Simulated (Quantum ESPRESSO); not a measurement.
## Electric field gradients in LiH$_{2}$BrO

```
CELL_PARAMETERS angstrom
      4.06416    -4.10056     0.00000
      4.06416     4.10056     0.00000
      0.00000     0.00000     8.04646
ATOMIC_POSITIONS crystal
  Li 0.00000 0.00000 0.00000
  Li 0.00000 0.00000 0.50000
  Li 0.68283 0.31717 0.25000
  Li 0.31717 0.68283 0.75000
  H  0.60059 0.20983 0.94127
  H  0.39941 0.79017 0.05873
  H  0.39941 0.79017 0.44127
  H  0.60059 0.20983 0.55873
  H  0.20983 0.60059 0.05873
  H  0.79017 0.39941 0.94127
  H  0.79017 0.39941 0.55873
  H  0.20983 0.60059 0.44127
  Br 0.21969 0.27725 0.25000
  Br 0.78031 0.72275 0.75000
  Br 0.27725 0.21969 0.75000
  Br 0.72275 0.78031 0.25000
  O  0.74465 0.25535 0.00034
  O  0.25535 0.74465 0.99966
  O  0.25535 0.74465 0.50034
  O  0.74465 0.25535 0.49966
```
The cell comes from the Materials Project (a computed structure). It is LiH2BrO in Cmcm; whether this form has been observed was not checked. Stability against distortions was not tested. Forces on the atoms reach 0.10 eV/Å at this level.

Computed: field gradients by PBE PAW (JTH datasets; density from pw.x of a modified build of Quantum ESPRESSO, gradients reconstructed from it by a script), 30 Ha, k-mesh 4×4×3 through Γ.

```csv
site,site symmetry,Vzz (10²¹ V/m²),η_Q,∣C_Q∣ (MHz)
"Li1 (atoms 1, 2)",2/m,-0.22,0.03,0.22 (⁷Li)
"Li2 (atoms 3, 4)",m2m,-0.22,0.04,0.21 (⁷Li)
"H (atoms 5, 6, 7, 8, 9, 10, …)",1,3.41,0.12,0.24 (²H)
"Br (atoms 13, 14, 15, 16)",m,2.17,0.76,16.4 (⁷⁹Br)
"O (atoms 17, 18, 19, 20)",m,-13.66,0.75,8.45 (¹⁷O)
```

Quadrupole moments taken as inputs (sizes, barn, from the tables of PySCF and pymatgen): ⁷Li 0.0401, ²H 0.00286, ⁷⁹Br 0.313, ¹⁷O 0.0256.

Convention: |Vzz| is the largest principal value, η_Q = (Vxx − Vyy)/Vzz, |C_Q| = |eQVzz/h|. Cores are frozen. Against all-electron runs on small test molecules, this scheme's |Vzz| missed by +6 % on Li, −3 to +1 % on H, −5 % on Br, −2 to +6 % on O.
